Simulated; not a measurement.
Ti₂SiB₂ in space group P-6m2 (No. 187; Ti on 2h, Si on 1a, B on 1b, B on 1f) at seven volumes, plane-wave PAW PBEsol, shape and atoms relaxed at each. One row is withheld.

```json
[
 {"V (Å³/atom)": "10.101", "P (GPa)": "22.01"},
 {"V (Å³/atom)": "10.434", "P (GPa)": "13.52"},
 {"V (Å³/atom)": "10.767", "P (GPa)": "6.25"},
 {"V (Å³/atom)": "11.100", "P (GPa)": "0.00"},
 {"V (Å³/atom)": "11.433", "P (GPa)": "-5.36"},
 {"V (Å³/atom)": "11.766", "P (GPa)": "-9.94"},
 {"V (Å³/atom)": "12.099", "P (GPa)": "?"}
]
```

### Question
Fit the shown pressures and predict the withheld one.

### Answer
Third-order Birch–Murnaghan: P = (3/2)B₀(x^(7/2) − x^(5/2))[1 + (3/4)(B′ − 4)(x − 1)] with x = (V₀/V)^(2/3). Least squares on the six rows gives V₀ = 11.100 Å³/atom, B₀ = 192.4 GPa, B′ = 4.09. At V = 12.099, x = 0.9442 and P = -13.90 GPa. The run itself gave -13.86 GPa.

The start of the workflow was typed in or built on a structure type; neither database checked (COD, Materials Project) lists it. Its standing as an ambient phase is unchecked. Symmetry was held in the PBEsol relaxation; its stability against distortions is not shown here. The run is not spin-polarised.

Potentials: the earlier of the program's two PAW sets. The files were generated under PBE; for other functionals the program regenerates the frozen cores, and for LDA and PBEsol the local potential too.
